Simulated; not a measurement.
### Question
Each is relaxed and computed with r²SCAN (plane waves, PAW). Which is the only metal?
(A) Cs2LiAlF6, P-3m1 (Cs on 2d, Li on 1a, Al on 1b, F on 6i)
(B) CaCu2S2, P-3m1 (Cu on 2d, Ca on 1a, S on 2d)
(C) LiTbCu2P2, P-3m1 (Li on 1b, Tb on 1a, Cu on 2d, P on 2d)
(D) Li2CeP2, P-3m1 (Li on 2d, Ce on 1a, P on 2d)

### Answer
C, LiTbCu2P2, P-3m1 (Li on 1b, Tb on 1a, Cu on 2d, P on 2d). LiTbCu2P2: metal; Li2CeP2: gap 0.92 eV (indirect); Cs2LiAlF6: gap 8.15 eV; CaCu2S2: gap 1.62 eV (direct). The 4f shell is in the valence, and the state reached may lie above the lowest one. Spin orders computed, not proven ground states: LiTbCu2P2, P-3m1 (Li on 1b, Tb on 1a, Cu on 2d, P on 2d) ferromagnetic. Standing as an ambient phase not checked: LiTbCu2P2, P-3m1 (Li on 1b, Tb on 1a, Cu on 2d, P on 2d); Li2CeP2, P-3m1 (Li on 2d, Ce on 1a, P on 2d); Cs2LiAlF6, P-3m1 (Cs on 2d, Li on 1a, Al on 1b, F on 6i); CaCu2S2, P-3m1 (Cu on 2d, Ca on 1a, S on 2d). All cells were relaxed under the symmetry of their starts (and spin orders); stability against distortions was not tested throughout. Rows with no word on spin ran without spin polarisation. No Hubbard U is applied. LiTbCu2P2 is charge balanced (Li⁺, Tb³⁺, Cu⁺, P³⁻), and r²SCAN without a U can leave the partly filled minority-spin 4f shell of Tb at the Fermi level, so the metal found here may be a failure of the method and not a property of the material. Spin–orbit coupling is left out wherever it is not named.

Potentials: the later of the program's two PAW sets.
